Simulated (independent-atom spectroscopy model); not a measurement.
EuNi₂As₂: calculated X-ray and electron spectroscopy data

Density 8.229 g/cm³ (from a DFT-relaxed cell); formula mass 419 g/mol; mass fractions Eu 36.3 %, Ni 28.0 %, As 35.7 %.

**Photon attenuation.** Computed as the mass-weighted sum of elemental attenuation coefficients from the Elam tables.

```csv
hν (keV),μ/ρ (cm²/g),half-value layer (mm),photo (%),coherent (%),incoherent (%)
5,275.5,0.00306,98.5,1.5,0.0
11.4,119.5,0.00705,98.3,1.7,0.1
20,40.71,0.0207,97.3,2.5,0.2
40,6.140,0.137,92.0,6.1,1.9
72.8,3.260,0.258,91.9,4.4,3.7
100,1.440,0.585,86.0,5.7,8.3
150,0.5457,1.54,72.3,7.3,20.4
515,0.09299,9.06,15.0,4.2,80.8
661.7,0.07769,10.8,9.9,3.0,87.1
```

**Electron mean free paths.** Computed with TPP-2M (inelastic) and free-atom Dirac partial waves (elastic, transport); the effective attenuation length for overlayers is L = λ(1 − 0.738 ω) with albedo ω = λ/(λ + λ_tr). The TPP-2M gap parameter is set to 0, which shortens the paths if the solid is an insulator. Both formulas are extrapolated above 2 keV.

TPP-2M valence count per formula unit: 38; free-electron plasmon energy 24.9 eV.

```
energy (eV)  inelastic λ (nm)  elastic (nm)  transport (nm)  albedo  attenuation length (nm)
        100             0.465         0.292           0.979   0.322                    0.355
        200             0.594         0.375            1.08   0.356                    0.438
        700              1.30         0.682            2.77   0.319                    0.992
       1200              1.93         0.911            5.19   0.271                     1.55
       1400              2.17         0.991            6.28   0.257                     1.76
       1440              2.22          1.01            6.50   0.255                     1.80
       1510              2.31          1.03            6.90   0.251                     1.88
       3000              3.97          1.53            17.5   0.185                     3.43
```

**Electron-excited X-ray lines.** Line intensities are computed for a thin foil, without absorption or detector efficiency. Only a fixed set of main lines is modelled (Kα, Kβ; from Sc Lℓ, Lη, Lα, Lβ1-4,6,15, Lγ1-3; from Gd Mα and Mβ, which are rough), and Siegbahn partners within 80 eV are merged at their weighted mean. Lines under 0.5 % are left out.

Conditions: 300 keV beam, spectrum up to 10 keV.

```
energy (keV)  assignment  relative intensity
       0.743       Ni Lℓ                 6.6
       0.760       Ni Lη                 1.7
       0.851    Ni Lα1,2                88.3
       0.868      Ni Lβ1                24.3
       0.940    Ni Lβ3,4                 4.7
       1.120       As Lℓ                 4.5
       1.155       As Lη                 1.7
       1.282    As Lα1,2                96.0
       1.317      As Lβ1                40.6
       1.384    As Lβ3,4                 5.7
       5.177       Eu Lℓ                 2.0
       5.817       Eu Lη                0.59
       5.843    Eu Lα1,2                48.7
       6.438      Eu Lβ4                 3.3
       6.457      Eu Lβ1                21.7
       6.571      Eu Lβ3                 4.7
       6.844   Eu Lβ2,15                 8.2
       7.472    Ni Kα1,2               100.0
       7.484      Eu Lγ1                 3.8
       7.784    Eu Lγ2,3                 1.9
       8.265    Ni Kβ1,3                13.6
```
